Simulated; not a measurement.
A relaxed cell of KYSi₄ is given with its symmetry left out. The cell was found from a structure generator's guess, not taken from experiment.

Computed with DFT PBE+D3(BJ), scalar-relativistic, plane waves, PAW. Cutoff 420 eV, Γ-centred mesh, Gaussian smearing, no spin polarisation.

```xyz
6
Lattice="4.1121 0.0000 0.0000 0.0000 4.1121 0.0000 0.0000 0.0000 8.0052" Properties=species:S:1:pos:R:3 pbc="T T T"
K     0.0000    0.0000    0.0000
Y     2.0561    2.0561    4.0026
Si    2.0561    2.0561    1.1670
Si    2.0561    2.0561    6.8382
Si    0.0000    0.0000    5.1232
Si    0.0000    0.0000    2.8819
```

Energies over the elements count from the elements' standard structures at the same level, with no fitted energy shifts.

Task: Find its symmetry and describe it.

Result: P4/mmm (No. 123). Conventional cell: a = 4.112 Å, c = 8.005 Å. K has 2 Si at 2.88 Å and 8 Si at 3.13 Å; around Y lie 2 Si at 2.84 Å and 8 Si at 3.12 Å; Si on its first site has 1 Si at 2.33 Å, 1 Y at 2.84 Å and 4 K at 3.13 Å; around Si on its second site lie 1 Si at 2.24 Å, 1 K at 2.88 Å and 4 Y at 3.12 Å.

Task: How far does it lie from the elements in energy?

Result: +0.30 eV/atom. It can't be a ground state, since the elements alone are lower.

Task: Is it a metal?

Result: Yes, bands cross the Fermi level on the 10×10×6 mesh.

The last run used a 10×10×6 mesh (in the run's order of axes) for its 6-atom cell and Gaussian smearing of 0.10 eV. A structure relaxed within its symmetry needn't be a true minimum. Another cell of KYSi4 relaxed alike, in P4_2/mmc, lies 0.52 eV/atom lower, so this cell isn't the stable form at this level.

Wall-clock times, where recorded: PBE+D3(BJ) single point (6 atoms), 2.2 s; PBE+D3(BJ) cell relaxation (3 runs, 6 to 12 atoms), 24 s to 1.8 min each. They ran on one thread of Intel Xeon 6975P-C (Granite Rapids). Launch command: `dft run input.yaml --threads 1 --pin off --max-ram 2048MiB --backend cpu --events-out ev --progress --plain --runs-dir out`. Each time covers all that its run computed. The hosts were shared with other jobs. The program was a development build.
